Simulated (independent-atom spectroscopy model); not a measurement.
Calculated: specular X-ray reflectivity by Parratt recursion with Névot-Croce roughness and Henke factors; no beam divergence or background; θ is the grazing angle of incidence, not 2θ. Photon energy 8047.8 eV (λ = 1.5406 Å).

Q: A film of GaN lies on SiO₂ (density 2.2 g/cm³, roughness 0.16 nm). What thickness, density and surface roughness give this curve?

(θ (°), log₁₀ R): (0.100, -0.01), (0.150, -0.01), (0.200, -0.02), (0.250, -0.05), (0.300, -0.13), (0.350, -0.41), (0.400, -1.24), (0.450, -2.16), (0.500, -1.59), (0.550, -1.65), (0.600, -2.06), (0.650, -3.03), (0.700, -3.03), (0.750, -2.53), (0.800, -2.50), (0.850, -2.77), (0.900, -3.47), (0.950, -4.60), (1.000, -3.42), (1.050, -3.18), (1.100, -3.27), (1.150, -3.66), (1.200, -4.73), (1.250, -4.52), (1.300, -3.88), (1.350, -3.77), (1.400, -3.92), (1.450, -4.38), (1.500, -5.19), (1.550, -4.67), (1.600, -4.32), (1.650, -4.28), (1.700, -4.47), (1.750, -4.87), (1.800, -5.16), (1.850, -4.90), (1.900, -4.72), (1.950, -4.73), (2.000, -4.91), (2.050, -5.17)

A: The curve was made with thickness 15 nm, density 5.6 g/cm³ and roughness 0.73 nm. In a fit the fringe spacing fixes the thickness, the fringe contrast, and the critical angle where the film's is the higher one, the density, and the decay at high angle the roughness. Three successive clear minima on this grid, from 1.2° to 1.8°, give λ/(2Δsin θ) ≈ 15 nm without a refraction correction.
